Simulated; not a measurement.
**fluorite-structured GdTe₂**

Computed with an electronic-structure code (plane waves, PAW, 420 eV cutoff): PBE, scalar-relativistic, collinear spin, 8×8×8 k-mesh, Gaussian smearing of 0.05 eV. The datasets are the program's generated set soft_2.

```
Gd Te
1.0
     0.00000    3.72593    3.72593
     3.72593    0.00000    3.72593
     3.72593    3.72593    0.00000
Gd Te
1 2
Cartesian
  0.0000 0.0000 0.0000
  1.8630 1.8630 1.8630
  5.5889 5.5889 5.5889
```

The structure was built from a prototype; whether the compound forms in it isn't claimed.

The geometry is fixed. Moments are started on Gd in several ways. q is the propagation vector of an order in a doubled cell, in units of this cell's reciprocal vectors; doubled cells take an equivalent mesh or are counted from a ferromagnetic run in the same cell, unless said otherwise. Energies count from the first row, the state in which the cell was relaxed.

The starts:
- ferromagnetic
- no spin polarisation
- antiparallel, q = (0, 0, 1/2)
- antiparallel, q = (0, 1/2, 1/2)

(1) Which start ends lowest?

Answer:

(1) Lowest: antiparallel, q = (0, 0, 1/2), though «ferromagnetic» and «antiparallel, q = (0, 1/2, 1/2)» lie within 1.5 meV/atom, too near to part.

```tsv
start	largest typed moment (μB)	ΔE (meV/atom)	gap on the mesh (eV)	P (GPa)	final spin moments (μB)
ferromagnetic	7.62	0.0	metal	0.0	Gd 6.93
no spin polarisation	0.00	2517.0	metal	-0.9	none
antiparallel, q = (0, 0, 1/2)	7.00	-1.0	metal	0.0	Gd 6.93, -6.93
antiparallel, q = (0, 1/2, 1/2)	7.00	0.4	metal	0.0	Gd 6.92, -6.92
```

The row without spin polarisation prices the pairing of the open shell's electrons, not a magnetic ordering energy.

Only orders that fit these small cells were tried, so the real crystal's order may be another.

Without a U the 4f levels of Gd lie too near the Fermi level, so their share of the states there, and what hangs on it, is overstated. No spin–orbit coupling, a notable omission for heavy elements. Site moments are of spin, integrated over atomic spheres.

Run times: 6 of the runs behind this (inputs of 3 to 6 atoms) took 6.8 to 74 s of wall time each (median 38 s), on 2 threads (processor not recorded). Launch command: `dft run input.yaml --threads 2 --pin off --max-ram 2662MiB --backend cpu --events-out ev --progress --plain --runs-dir out`. The program was a development build.
